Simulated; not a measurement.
Bi2S3: 209Bi nuclear quadrupole resonance

Cell: a Materials Project structure (computed, not necessarily an observed phase).

Space group Pnma (No. 62); a = 11.5936, b = 3.9978, c = 11.1606 Å.

```
site  Wyckoff  site symmetry       x       y       z
 Bi1       4c            .m.  0.0176  0.2500  0.3263
 Bi5       4c            .m.  0.1565  0.7500  0.0326
  S9       4c            .m.  0.4518  0.7500  0.3712
 S13       4c            .m.  0.1216  0.7500  0.4436
 S17       4c            .m.  0.7106  0.2500  0.3087
```

One atom of each set is listed.

Level of theory: DFT, PBE, plane waves and PAW, scalar-relativistic, 420 eV cutoff, Γ-centred 3×7×3 k-points, Fermi–Dirac smearing 0.01 eV.

209Bi: I = 9/2, Q = -516.0 mb (year-2017 value). Static lattice, zero field.

Sites with a gradient: Bi1 (4 atoms; 6 S at 2.68–3.07 Å); Bi5 (4 atoms; 5 S at 2.60–2.97 Å; also 2 S at 3.41 Å).

Q: The simulated spectrum has lines at 12.2, 12.6, 15.1, 17.6, 21.7, 22.4, 27.3, 34.0, 45.4 MHz. Sort them into the sets that belong together, and say which site each set most likely comes from.

A: For I = 9/2 and η = 0 the lines are |C_Q|/24 times 1, 2, 3 and 4; η shifts the lowest up most. At large η the states mix, and weaker lines appear at sums of the main ones; lines under 5 % of the strongest are left out. Bi1: 12.2, 15.1, 17.6, 21.7, 27.3 MHz (|C_Q| = 137 MHz, η = 0.79). Bi5: 12.6, 22.4, 34.0, 45.4 MHz (|C_Q| = 273 MHz, η = 0.11).

The sites follow from the calculation. Like point charges on the first shell alone (each adding as 1/d³) would give the same order.

Spin–orbit coupling is left out, which by the program's warning shifts gradients at and beside heavy atoms such as Bi by some per cent, and by up to a factor of two. Newer work puts Q(²⁰⁹Bi) near −420 mb, which would lower these couplings by about a fifth.

Time and hardware: the run behind this (20 atoms in its input) took 33 s of wall time on 4 threads of Arm Neoverse V1, with a peak memory of 1.8 GiB. Launch command: `dft run input.yaml --threads 4 --pin off --max-ram 8192MiB --backend cpu --events-out ev --progress --plain --runs-dir out`. The host was shared, so the time is rough. The program was a development build.
